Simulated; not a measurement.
**Profile along the Ga–Ga line in LaGa2 (space group P6/mmm)**

LaGa2 (space group P6/mmm)

```yaml
crystal:
  lattice:
    - [4.33246, 0.00000, 0.00000]
    - [-2.16623, 3.75202, 0.00000]
    - [0.00000, 0.00000, 4.45995]
  atoms:
    - { symbol: La, position: [0.00000, 0.00000, 0.00000] }
    - { symbol: Ga, position: [0.33333, 0.66667, 0.50000] }
    - { symbol: Ga, position: [0.66667, 0.33333, 0.50000] }
```

Fields along a shortest Ga–Ga line of a (0001) plane (2.50 Å), from Ga to Ga, interpolated on the slice's grid (step about 0.3 Å). Calculation: PBE (plane waves to 420 eV, PAW, scalar-relativistic). k mesh 12×12×11. Near the nuclei the fields are pseudised (PAW); where an atom keeps semicore shells as valence, they peak there. LaGa2 is run without spin polarisation. LaGa2 was relaxed with its symmetry unable to fall.

```
distance from Ga (Å)  valence electron density (e/Å³)  electron localisation function
--------------------  -------------------------------  ------------------------------
0.00                                            47.74                               x
0.25                                            26.15                               x
0.50                                             4.26                               x
0.75                                             0.86                            0.25
1.00                                             0.44                            0.39
1.25                                             0.36                            0.49
1.50                                             0.43                            0.38
1.75                                             0.88                            0.26
2.00                                             4.21                               x
2.25                                            26.19                               x
2.50                                            52.38                               x
```

x: too close to a nucleus for the ELF to mean much.

Density on the Ga–Ga line (2.50 Å) at its midpoint: 0.36 e/Å³. ELF at that point: 0.5.
